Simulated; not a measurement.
A starting guess for B:

```xyz
1
Lattice="-1.1383 1.1383 1.1383 1.1383 -1.1383 1.1383 1.1383 1.1383 -1.1383" Properties=species:S:1:pos:R:3 pbc="T T T"
B      0.0000     0.0000     0.0000
```

Task: What pressure does PBE (plane waves, PAW) find here?

Result: 9.9 GPa.

Task: Cell and atoms are relaxed under the start's symmetry. What changes?

Result: The volume grows by 3.9 % and the energy changes by -7 meV/atom; space group Im-3m. Structure at the end of this first relaxation, on a coarse k-mesh:
```xyz
1
Lattice="-1.1530 1.1530 1.1530 1.1530 -1.1530 1.1530 1.1530 1.1530 -1.1530" Properties=species:S:1:pos:R:3 pbc="T T T"
B      0.0000     0.0000     0.0000
```

The cell is a constructed one: a structure type filled with these elements; neither database checked (COD, Materials Project) lists it. It is not the phase usual at ambient conditions (space group No. 166). Symmetry was held in the PBE relaxation; whether a distortion lowers the energy is not shown.

Potentials: the later of the program's two PAW sets.
